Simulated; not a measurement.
**KYTe$_{2}$: what symmetry allows forces and stress to be**

```
CELL_PARAMETERS angstrom
2.24768 1.29770 8.16702
-2.24768 1.29770 8.16702
0.00000 -2.59540 8.16702
ATOMIC_POSITIONS crystal
K 0.50000 0.50000 0.50000
Y 0.00000 0.00000 0.00000
Te 0.31150 0.31150 0.16702
Te 0.73666 0.73666 0.73666
```

Level of theory: DFT PBEsol, scalar-relativistic, plane waves, PAW.

Plane waves to 420 eV, a k mesh through Γ of 9×9×9 on the computed 4-atom cell and Gaussian smearing (0.02 eV); no spin polarisation.

This distorted cell has space group Cm, with 2 operations.

Problem. Without a calculation: in which directions can each atom feel a force?

Solution. A force must be left unchanged by every operation that keeps its atom in place, so it lies in the space that those operations leave fixed. Atoms that the group maps onto each other feel forces of one size.
| atom | site symmetry | operations at the site | equivalent to atom | allowed force (Cartesian) |
| --- | --- | --- | --- | --- |
| K1 | m | 2 | 1 | in the plane normal to (1.00, 0.00, 0.00) |
| Y2 | m | 2 | 2 | in the plane normal to (1.00, 0.00, 0.00) |
| Te3 | m | 2 | 3 | in the plane normal to (1.00, 0.00, 0.00) |
| Te4 | m | 2 | 4 | in the plane normal to (1.00, 0.00, 0.00) |

That leaves 8 independent force components of 12, tied by 2 conditions that the forces sum to zero, so 6 remain. A relaxation in this cell that keeps the symmetry moves the atoms in these directions alone.

Problem. And the stress tensor?

Solution. It must be invariant under the point group, which leaves 4 independent components: xz, xy vanish.

Problem. Do the computed values obey this?

Solution. Yes. Forces (eV/Å):
```
K1   0.000  0.262 -0.129
Y2   0.000  0.341  0.320
Te3  0.000 -0.846 -0.050
Te4  0.000  0.243 -0.141
```

Stress (GPa, compression positive, xx yy zz yz xz xy): -0.71 -1.45 -0.24 0.87 0.00 0.00. The program imposes the same operations on density, forces and stress, so this confirms the analysis and is no independent test of the calculation.

Timing: the PBEsol single point behind this (4 atoms in its input) took 22 s of wall time on one thread (processor not recorded). The program was a development build.
